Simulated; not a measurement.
# Y₂S₃O₁₂ as a host for small molecules

Level of theory: DFT PBE+D3(BJ), scalar-relativistic, plane waves, PAW.

Settings: cutoff 420 eV, Γ-centred mesh 3×3×3 on the computed 34-atom cell, Gaussian smearing of 0.02 eV; no spin polarisation for the host; each changed cell takes a mesh and smearing chosen by its own gap and starts from the host's moments or customary ones, or runs without spin. Cells and atoms are relaxed to the nearest stationary point that keeps the symmetry of their start (forces under 0.02 to 0.04 eV/Å, stress under 0.1 to 0.2 GPa); energies are at zero smearing, without zero-point or thermal terms.

Relaxed host (gap on the mesh 5.90 eV):

```
Y S O
1.0
     4.63253    2.67459    7.79824
    -4.63253    2.67459    7.79824
     0.00000   -5.34918    7.79824
Y S O
4 6 24
Cartesian
  0.0000 0.0000 8.3852
  0.0000 0.0000 20.0826
  0.0000 0.0000 15.0095
  0.0000 0.0000 3.3122
  -1.9870 2.6746 13.6469
  3.3098 0.3835 13.6469
  -1.3228 -3.0581 13.6469
  -3.3098 -0.3835 9.7478
  1.3228 3.0581 9.7478
  1.9870 -2.6746 9.7478
  1.7988 0.1506 7.0582
  -0.7690 -1.6331 7.0582
  -1.0298 1.4825 7.0582
  -3.6027 -1.1921 10.9574
  0.7690 3.7161 10.9574
  2.8338 -2.5240 10.9574
  -1.7988 -0.1506 16.3365
  0.7690 1.6331 16.3365
  1.0298 -1.4825 16.3365
  3.6027 1.1921 12.4374
  -0.7690 -3.7161 12.4374
  -2.8338 2.5240 12.4374
  1.1287 -1.4693 9.6223
  -1.8368 -0.2428 9.6223
  0.7081 1.7121 9.6223
  3.9244 -0.9625 13.5215
  -2.7957 -2.9174 13.5215
  -1.1287 3.8799 13.5215
  -1.1287 1.4693 13.7724
  1.8368 0.2428 13.7724
  -0.7081 -1.7121 13.7724
  -3.9244 0.9625 9.8733
  2.7957 2.9174 9.8733
  1.1287 -3.8799 9.8733
```

One molecule at a time is put into a void in a drawn orientation: N2 in a 1×1×1 repeat, void centre about 2.3 Å from the nearest atom, start (fractions of the repeat) N 0.160 0.044 0.789, N 0.229 0.956 0.711; H2O in a 1×1×1 repeat, void centre about 2.3 Å from the nearest atom, start (fractions of the repeat) O 0.190 0.016 0.744, H 0.172 0.944 0.867, H 0.252 0.931 0.685.

The table gives the binding energy of each molecule (negative binds, against the relaxed host and the relaxed free molecule) and the response of the host.

| molecule | binding energy (eV) | kJ/mol | ΔV (%) | shortest guest–host distance (Å) | to the next guest (Å) | molecule intact | gap (eV) |
| --- | --- | --- | --- | --- | --- | --- | --- |
| N2 | -0.02 | -2 | -0.3 | 2.94 | 9.0 | yes | 5.63 |
| H2O | -0.57 | -55 | -1.9 | 2.23 | 9.2 | yes | 5.90 |

Each figure is one local minimum; other orientations weren't tried. The host alone kept its symmetry, so any distortion that it would gain by itself counts as binding.

Relaxed cell with N2:

```yaml
crystal:
  lattice:
    - [4.51733, 2.59470, 8.20176]
    - [-4.50829, 2.60106, 8.19421]
    - [0.01003, -5.20857, 8.20238]
  atoms:
    - { symbol: Y, position: [0.36545, 0.35431, 0.34037] }
    - { symbol: Y, position: [0.86218, 0.85087, 0.83752] }
    - { symbol: Y, position: [0.65615, 0.64570, 0.63185] }
    - { symbol: Y, position: [0.15942, 0.14914, 0.13470] }
    - { symbol: S, position: [0.53919, 0.96190, 0.24006] }
    - { symbol: S, position: [0.97329, 0.25336, 0.51791] }
    - { symbol: S, position: [0.26314, 0.53055, 0.95088] }
    - { symbol: S, position: [0.04830, 0.74664, 0.45431] }
    - { symbol: S, position: [0.75846, 0.46946, 0.02135] }
    - { symbol: S, position: [0.48242, 0.03811, 0.73216] }
    - { symbol: O, position: [0.51461, 0.11444, 0.26278] }
    - { symbol: O, position: [0.12186, 0.27808, 0.49864] }
    - { symbol: O, position: [0.28397, 0.51346, 0.10076] }
    - { symbol: O, position: [0.02543, 0.72316, 0.63031] }
    - { symbol: O, position: [0.72992, 0.64704, 0.00008] }
    - { symbol: O, position: [0.65621, 0.02143, 0.70740] }
    - { symbol: O, position: [0.50700, 0.88556, 0.70944] }
    - { symbol: O, position: [0.89974, 0.72192, 0.47357] }
    - { symbol: O, position: [0.73762, 0.48657, 0.87146] }
    - { symbol: O, position: [0.99615, 0.27685, 0.34191] }
    - { symbol: O, position: [0.29167, 0.35296, 0.97216] }
    - { symbol: O, position: [0.36539, 0.97859, 0.26482] }
    - { symbol: O, position: [0.41307, 0.20940, 0.59658] }
    - { symbol: O, position: [0.22234, 0.61165, 0.38668] }
    - { symbol: O, position: [0.62420, 0.39925, 0.19457] }
    - { symbol: O, position: [0.97382, 0.06978, 0.64862] }
    - { symbol: O, position: [0.07880, 0.65759, 0.95160] }
    - { symbol: O, position: [0.67101, 0.96201, 0.05671] }
    - { symbol: O, position: [0.60853, 0.79061, 0.37565] }
    - { symbol: O, position: [0.79926, 0.38835, 0.58555] }
    - { symbol: O, position: [0.39738, 0.60076, 0.77766] }
    - { symbol: O, position: [0.04778, 0.93022, 0.32360] }
    - { symbol: O, position: [0.94278, 0.34242, 0.02063] }
    - { symbol: O, position: [0.35059, 0.03799, 0.91552] }
    - { symbol: N, position: [0.94557, 0.02708, 0.03443] }
    - { symbol: N, position: [0.07620, 0.97279, 0.93776] }
```

An odd mesh misses points on the zone edge, so a gap read on it can be too wide.

Cost: 3 runs of about 3.6 core-hours in all (earlier runs that led there not counted), on Arm Neoverse V1 (shared hosts).